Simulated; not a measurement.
An input:

Input:
```yaml
crystal:
  lattice:
    - [1.3515888972, 0.7803402136, 4.4095894431]
    - [-1.3515888972, 0.7803402136, 4.4095894431]
    - [0.0, -1.5606804273, 4.4095894431]
  atoms:
    - { symbol: Ir, position: [0.0, 0.0, 0.0] }
    - { symbol: Rh, position: [0.5, 0.5, 0.5] }
kpoints:
  mp_grid: { grid: [18, 18, 18] }
  band_path:
    path:
      - [[0.0, 0.0, 0.0], [0.5, 0.5, 0.5], [0.8124557414, 0.1875442586, 0.5]]  # Γ-T-H_2
      - [[0.5, -0.1875442586, 0.1875442586], [0.5, 0.0, 0.0], [0.0, 0.0, 0.0], [0.3437721293, -0.3437721293, 0.0]]  # H_0-L-Γ-S_0
      - [[0.6562278707, 0.0, 0.3437721293], [0.5, 0.0, 0.5], [0.0, 0.0, 0.0]]  # S_2-F-Γ
    npoints: 16
hamiltonian:
  xc: r2scan
  pseudopotentials: { kind: paw }
scf:
  n_extra_bands: 8
  convergence: { dr2_threshold: 0.0000000001 }
  occupations: { method: gaussian, width: 0.1 }
checkpoint: { write: metal.run }
output:
  forces: true
  stress: true
  eigenvalues: true
  cutoff_correction: 700 eV
  dos:
    e_range: [-15.0, 12.0]
    de: 0.05
    nscf_kmesh: { grid: [27, 27, 27] }
    projected: { site_lists: { cell: [Ir, Rh] } }
```

How many symmetry operations and irreducible k-points will the run report?

12 operations, 580 of 5832 k-points.

With a cutoff of 500 eV, how many plane waves at Γ?

683.

It took very roughly 100 core-seconds on shared server cores.

Space group R-3m. The workflow started from a Materials Project entry (that database holds measured and hypothetical structures alike); the Crystallography Open Database copy checked does not list it. With Ir and Rh taken as one species the cell has the higher symmetry Fm-3m, so it may be an ordered model of a mixed-site phase. Its standing as an ambient phase is unchecked. The r²SCAN relaxation kept the symmetry of its start; its stability against distortions is not shown here. No spin polarisation was allowed. Scalar-relativistic: spin–orbit coupling is off unless named, which matters more the heavier the elements.

Potentials: the later of the program's two PAW sets.

The program is a plane-wave DFT code.
